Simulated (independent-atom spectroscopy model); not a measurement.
Calculated: specular X-ray reflectivity by Parratt recursion with Névot-Croce roughness and Henke factors; no beam divergence or background; θ is the grazing angle of incidence, not 2θ. Photon energy 8047.8 eV (λ = 1.5406 Å).

Q: A film of LiNbO₃ lies on SrTiO₃ (density 5.12 g/cm³, roughness 0.88 nm). What thickness, density and surface roughness give this curve?

(θ (°), log₁₀ R): (0.080, -0.01), (0.110, -0.01), (0.140, -0.02), (0.170, -0.03), (0.200, -0.03), (0.230, -0.05), (0.260, -0.08), (0.290, -0.49), (0.320, -0.58), (0.350, -1.60), (0.380, -1.22), (0.410, -1.61), (0.440, -2.08), (0.470, -1.83), (0.500, -1.95), (0.530, -2.42), (0.560, -2.46), (0.590, -2.30), (0.620, -2.48), (0.650, -2.88), (0.680, -2.84), (0.710, -2.72), (0.740, -2.87), (0.770, -3.22), (0.800, -3.21), (0.830, -3.08), (0.860, -3.19), (0.890, -3.50), (0.920, -3.56), (0.950, -3.42), (0.980, -3.48), (1.010, -3.73), (1.040, -3.87), (1.070, -3.75), (1.100, -3.75), (1.130, -3.95), (1.160, -4.14), (1.190, -4.07), (1.220, -4.03), (1.250, -4.17)

A: The curve was made with thickness 33.4 nm, density 4.05 g/cm³ and roughness 0.56 nm. In a fit the fringe spacing fixes the thickness, the fringe contrast the density (the film is lighter than the substrate, whose critical angle can dominate), and the decay at high angle the roughness. Three successive clear minima on this grid, from 0.92° to 1.16°, give λ/(2Δsin θ) ≈ 37 nm without a refraction correction.
